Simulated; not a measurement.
A plane-wave DFT run (scalar-relativistic PAW potentials unless the input names others): input and command.

```yaml
crystal:
  lattice:
    - [6.651448361, 0.0, 0.0]
    - [-3.3257241805, 5.7603232526, 0.0]
    - [0.0, 0.0, 6.9551723695]
  atoms:
    - { symbol: K, position: [0.0, 0.0, 0.5] }
    - { symbol: K, position: [0.3333333333, 0.6666666667, 0.0] }
    - { symbol: K, position: [0.6666666667, 0.3333333333, 0.0] }
    - { symbol: Cd, position: [0.0, 0.0, 0.0] }
basis:
  ecutwfc: 420
  ecutrho_ratio: 1
kpoints:
  mp_grid: { grid: [12, 12, 8] }
hamiltonian:
  xc: pbe
scf:
  occupations: { method: gaussian, width: 0.1 }
  max_iter: 60
output:
  forces: true
  eigenvalues: true
  stress: true
```

```bash
dft run input.yaml --threads 1 --pin off --max-ram 2560MiB --backend cpu --events-out ev --progress --plain --runs-dir out
```

Abridged log:
```
Basis set: ecut = 420 eV, 5195 PW (Γ), exchange–correlation on 72×72×72 points (8 copies of the dense FFT grid, shifted against one another)
Bands: 29, of which v1, the nominal top of the filled ones, is band 24 counted from 1 (23 counted from 0)
Symmetry: 24 space group operations
k-points: 95 of 1152
SCF iter   1: F=—  HF=-12868.759446 eV  |F-HF|=—  |Δ(HF+E_count)|=         —  Δρ=4.99e-3  dr2=4.14e-2  ethr=1.77e-3  ⟨swp⟩=6.9  Hψ=11991  notcnv=0
SCF iter   2: F=—  HF=-12868.774962 eV  |F-HF|=—  |Δ(HF+E_count)|=   1.55e-2  Δρ=1.52e-3  dr2=1.21e-2  ethr=8.80e-5  ⟨swp⟩=2.0  Hψ=6189  notcnv=0  defer=84
SCF iter   3: F=—  HF=-12868.772303 eV  |F-HF|=—  |Δ(HF+E_count)|=   2.66e-3  Δρ=6.05e-4  dr2=1.91e-3  ethr=2.56e-5  ⟨swp⟩=2.0  Hψ=4527  notcnv=0  defer=84
SCF iter   4: F=—  HF=-12868.771995 eV  |F-HF|=—  |Δ(HF+E_count)|=   3.09e-4  Δρ=4.98e-4  dr2=4.83e-4  ethr=4.05e-6  ⟨swp⟩=3.0  Hψ=5070  notcnv=0  defer=84
SCF iter   5: F=—  HF=-12868.771907 eV  |F-HF|=—  |Δ(HF+E_count)|=   8.78e-5  Δρ=1.31e-4  dr2=3.50e-5  ethr=1.03e-6  ⟨swp⟩=2.1  Hψ=4912  notcnv=0  defer=84
SCF iter   6: F=—  HF=-12868.771791 eV  |F-HF|=—  |Δ(HF+E_count)|=   1.15e-4  Δρ=8.17e-5  dr2=1.34e-5  ethr=7.45e-8  ⟨swp⟩=3.0  Hψ=5954  notcnv=0  defer=84
SCF iter   7: F=—  HF=-12868.771808 eV  |F-HF|=—  |Δ(HF+E_count)|=   1.68e-5  Δρ=1.94e-5  dr2=4.61e-7  ethr=2.85e-8  ⟨swp⟩=2.4  Hψ=4816  notcnv=0  defer=84
SCF iter   8: F=-12868.771810 eV  HF=-12868.771810 eV  |F-HF|=1.17e-8  |Δ(HF+E_count)|=   1.52e-6  Δρ=3.18e-6  dr2=3.62e-8  ethr=2.13e-10  ⟨swp⟩=10.2  Hψ=13409  notcnv=0
SCF 1 converged in 8 iterations: F = -12868.771810 eV  dr2 = 3.62e-8
SCF converged after 8 iterations
Free energy (F): -12868.771810 eV
Harris-Foulkes:  -12868.771810 eV  (|F-HF|=1.17e-8)
Internal energy: -12868.756614 eV  (E = F + TS)
E sigma→0 (E₀):  -12868.764212 eV
Entropy (-TS):   -0.015196 eV (-3.799 meV/atom)
Fermi energy:    2.194565 eV
--- Forces (eV/Å), atoms counted from 1 ---
  atom   1  K      0.00000000     0.00000000     0.00000000
  atom   2  K      0.00000000     0.00000000     0.00000000
  atom   3  K      0.00000000     0.00000000     0.00000000
  atom   4  Cd     0.00000000     0.00000000     0.00000000
--- Stress (GPa, compression-positive) ---
        2.318250       0.000000       0.000000
        0.000000       2.318250       0.000000
        0.000000       0.000000       2.142885
  P = ⅓ Tr σ = 2.2598 GPa (22.598 kbar)
```

Problem. What is wrong with this input?

Solution. The fault is a density cutoff too low for products of the waves, which reach up to 4 times the waves' cutoff (basis.ecutrho_ratio: not typed → 1, the first being the value of the sound run). Setting it back cures it. The log, from which this was withheld above, says: «Warning: basis.ecutrho_ratio = 1 (ecutrho = 420 eV) is below the records' recommended 1680 eV» «settings of this run that can trade accuracy for cost: basis.ecutrho_ratio < 4. Do not mix this run's numbers with those of runs without the same settings; the input reference describes each key» The run converged all the same, with an energy at zero smearing 313 meV/atom below the reference's, pressure 2.26 GPa, largest force 0.000 eV/Å, no gap on the mesh, so convergence alone doesn't show that an input is right. A reference run on usual settings, whose relaxation ended at this geometry, converged, and the end of its own relaxation has pressure 0.01 GPa, largest force 0.000 eV/Å, no gap on the mesh.

It took 120 s on 1 thread of AMD EPYC 7R43 64-Core Processor (Zen 3), with other jobs on the host, peak memory 0.85 GiB.